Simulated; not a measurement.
Te2W:
Space group P6₃/mmc (No. 194); a = b = 3.559 Å, c = 15.422 Å, α = β = 90.00°, γ = 120.00°

```
atom  site  symmetry       x       y       z
----  ----  --------  ------  ------  ------
Te      4f       3m.  0.6667  0.3333  0.1324
W       2c      -6m2  0.3333  0.6667  0.2500
```

Relaxed at zero pressure with DFT-PBE with PAW potentials.

### Question
The volume is lowered by 3 % and shape and atoms relax at that volume. What pressure results, and how do the axes share the change?

### Answer
0.2 GPa; a -0.1 %, b -0.1 %, c -2.8 %; the energy rises by 0 meV/atom.

### Question
The gap sampled on the k-mesh is 1.01 eV before. And after?

### Answer
1.00 eV.

### Question
Give the new structure.

### Answer

Space group P6₃/mmc (No. 194); a = b = 3.5563 Å, c = 14.9845 Å, α = β = 90.00°, γ = 120.00°

| atom | site | symmetry | x | y | z |
|---|---|---|---|---|---|
| Te | 4f | 3m. | 0.6667 | 0.3333 | 0.1289 |
| W | 2c | -6m2 | 0.3333 | 0.6667 | 0.2500 |

The phase is kept; no other phase was compared at this pressure.

Space group P6_3/mmc. The first step of the workflow began from a Materials Project structure, measured or hypothetical; the Crystallography Open Database copy checked does not list it. COD files the formula under space group No. 31, so this cell is another polymorph or a model. Its standing as an ambient phase is unchecked. Symmetry was held in the PBE relaxation; whether a distortion lowers the energy is not shown. No spin polarisation was allowed. A crystal of weakly bound layers computed without a dispersion correction: the cell and the soft elastic constants depend strongly on that. Spin–orbit coupling is left out wherever it is not named.

Potentials: the later of the program's two PAW sets.
